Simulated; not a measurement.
KNaBr₂, ordered on the rocksalt lattice (R-3m) with 4 atoms a cell, relaxed with r2SCAN, was run under altered settings. All numbers are computed, without spin polarisation but where a row says otherwise.

```xyz
4
Lattice="2.2092 1.2755 7.3203 -2.2092 1.2755 7.3203 0.0000 -2.5510 7.3203" Properties=species:S:1:pos:R:3 pbc="T T T"
Na    2.2092    1.2755    7.3203
K     0.0000    0.0000   10.9804
Br    0.0000    0.0000    5.6818
Br    0.0000    0.0000   16.2791
```

The base run's other keys:
```yaml
kpoints:
  mp_grid: { grid: [4, 4, 4] }
hamiltonian:
  xc: hse06
scf:
  occupations: { method: fixed }
  n_extra_bands: 5
```

It takes 12 iterations with 2437 plane waves at 420 eV and 13 k points, and leaves a mean stress of +0.43 GPa. The gap over this mesh is 5.444 eV. It ran on 4 threads of Arm Neoverse N1 (shared host).

Outcomes, with energy and stress as changes against the base:
```tsv
setting	outcome	ΔF (meV/atom)	Δ mean stress (GPa)	gap on the mesh (eV)	iterations	wall time
hamiltonian.xc: pbe0	converged	–	0.0	6.146	13	34 s
PBE hybrid, exx coeff 0.5, omega 0.2078 1/Å	converged	–	-0.3	6.677	16	40 s
basis.ecutwfc: 750	cut off	–	–	–	13	2.7 min
```
A dash marks a value that wasn't obtained or can't be compared. «Cut off» means the job's short time limit, which needn't be the setting's fault. Stress is positive in compression. The base took 34 s.

- hamiltonian.xc: pbe0. The mean stress moves by 0.0 GPa and the gap on the mesh by +0.702 eV (to 6.146). It's another functional on the same cell, so totals aren't comparable.
- PBE hybrid, exx coeff 0.5, omega 0.2078 1/Å. That is 50 % exact exchange, screened with ω = 0.2078 1/Å, against HSE06's 25 % screened at 0.208 1/Å. The mean stress moves by -0.3 GPa and the gap on the mesh by +1.233 eV (to 6.677). Totals of different functionals aren't comparable.
- basis.ecutwfc: 750. It was cut off at its time limit, after 13 iterations (the base needs 12).

The runs are scalar-relativistic, without spin-orbit coupling.

The program warns that its thresholds are loose for a hybrid's stress.
